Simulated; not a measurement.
Cu₃Au (Cu3Au type)

```yaml
crystal:
  lattice:
    - [3.73477, 0.00000, 0.00000]
    - [0.00000, 3.73477, 0.00000]
    - [0.00000, 0.00000, 3.73477]
  atoms:
    - { symbol: Cu, position: [0.00000, 0.50000, 0.50000] }
    - { symbol: Cu, position: [0.50000, 0.50000, 0.00000] }
    - { symbol: Cu, position: [0.50000, 0.00000, 0.50000] }
    - { symbol: Au, position: [0.00000, 0.00000, 0.00000] }
```

The slice is a {100} plane (indices of the conventional cell) through the point (0.500, 0.000, 0.500) (fractional), spanned by u = [100] and v = [010] in vectors of this cell: u (3.73 Å) and v (3.73 Å, at 90° to u). It covers one period; positions are fractions (u, v).

The numbers are results of r2SCAN (plane waves to 500 eV, PAW, scalar-relativistic), not measurements. k mesh 13×13×13. Inside the PAW spheres the values are not all-electron values, and peaks at nuclei hang on which shells count as valence. Cu3Au is run without spin polarisation. Cu3Au was relaxed with its symmetry unable to fall. Spin-orbit coupling is left out, though Au is heavy.

Three fields on this plane, each scaled to ten steps between its own extremes (0 low, 9 high; the total valence density on a logarithmic scale, the potential cut 8 eV below its top; x marks points blanked near nuclei; v = 0 in the bottom row):

Map A
```
|xxxxxx632111236xxxxx|
|xxxxx95322222359xxxx|
|xxxxx85433333458xxxx|
|xxxx9655566655569xxx|
|xx9865689xxx9865689x|
|6655569xxxxxxx965556|
|223358xxxxxxxxx85332|
|111359xxxxxxxxx95311|
|00126xxxxxxxxxxx6210|
|00126xxxxxxxxxxx6210|
|00126xxxxxxxxxxx6210|
|111359xxxxxxxxx95311|
|223358xxxxxxxxx85332|
|6655569xxxxxxx965556|
|xx9865689xxx9865689x|
|xxxx9655566655569xxx|
|xxxxx85433333458xxxx|
|xxxxx95322222359xxxx|
|xxxxxx632111236xxxxx|
|xxxxxx632111236xxxxx|
```

Map B
```
|xxxxxx045545540xxxxx|
|xxxxx02665556620xxxx|
|xxxxx15764346751xxxx|
|xxxx1475200025741xxx|
|xx1146410xxx0146411x|
|1135741xxxxxxx147531|
|567851xxxxxxxxx15876|
|889731xxxxxxxxx13798|
|99861xxxxxxxxxxx1689|
|99851xxxxxxxxxxx1589|
|99861xxxxxxxxxxx1689|
|889731xxxxxxxxx13798|
|567851xxxxxxxxx15876|
|1135741xxxxxxx147531|
|xx1146410xxx0146411x|
|xxxx1475200025741xxx|
|xxxxx15764346751xxxx|
|xxxxx02665556620xxxx|
|xxxxxx045545540xxxxx|
|xxxxxx035444530xxxxx|
```

Map C
```
|xxxxxx478999874xxxxx|
|xxxxx05788888750xxxx|
|xxxxx25777777752xxxx|
|xxxx1455544455541xxx|
|xx0345420xxx0245430x|
|4455541xxxxxxx145554|
|777753xxxxxxxxx35777|
|998750xxxxxxxxx05789|
|99974xxxxxxxxxxx4799|
|99974xxxxxxxxxxx4799|
|99974xxxxxxxxxxx4799|
|998750xxxxxxxxx05789|
|777753xxxxxxxxx35777|
|4455541xxxxxxx145554|
|xx0345420xxx0245430x|
|xxxx1455544455541xxx|
|xxxxx25777777752xxxx|
|xxxxx05788888750xxxx|
|xxxxxx478999874xxxxx|
|xxxxxx478999874xxxxx|
```

### Question
Assign the maps to these fields: electron localisation function (ELF); valence electron density; electrostatic potential energy of an electron, from the cell's mean.

### Answer
A is the valence electron density; B is the electron localisation function (ELF); C is the electrostatic potential energy of an electron, from the cell's mean.
